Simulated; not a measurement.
BaTiO3:
```yaml
crystal:
  lattice:
    - [3.95548, 0.00000, 0.00000]
    - [0.00000, 3.95548, 0.00000]
    - [0.00000, 0.00000, 4.04600]
  atoms:
    - { symbol: Ba, position: [0.50000, 0.50000, 0.58272] }
    - { symbol: Ti, position: [0.00000, 0.00000, 0.09791] }
    - { symbol: O, position: [0.00000, 0.50000, 0.06335] }
    - { symbol: O, position: [0.50000, 0.00000, 0.06335] }
    - { symbol: O, position: [0.00000, 0.00000, 0.55266] }
```

Relaxed with PBEsol. Special points in fractions of this cell's reciprocal vectors: Γ (0.000, 0.000, 0.000); X (0.000, 0.500, 0.000); M (0.500, 0.500, 0.000); Z (0.000, 0.000, 0.500); R (0.000, 0.500, 0.500); A (0.500, 0.500, 0.500).

Q: List the band energies nearest the valence-band maximum at these points for PBEsol with spin–orbit coupling (plane waves, PAW).

A: In eV from the valence-band maximum; about four levels below and three above (degenerate sets whole), none deeper than 8.9 eV; points with the same levels are listed once.

```csv
k,below,above
Γ,-0.36 -0.36 -0.32 -0.32,1.85 1.85 2.22 2.22
X,-1.16 -1.16 -0.98 -0.98,2.34 2.34 3.66 3.66
M,-0.91 -0.91 -0.04 -0.04,3.75 3.75 3.77 3.77
Z,-0.70 -0.70 -0.66 -0.66,1.98 1.98 3.66 3.66
R,-0.87 -0.87 -0.27 -0.27,3.69 3.69 3.71 3.71
A,-0.22 -0.22 0.00 0.00,4.31 4.31 4.32 4.32
```

Space group P4mm. The PBEsol relaxation kept the symmetry of its start. The run is not spin-polarised.

Potentials: the earlier of the program's two PAW sets. The files were generated under PBE; for other functionals the program regenerates the frozen cores, and for LDA and PBEsol the local potential too.
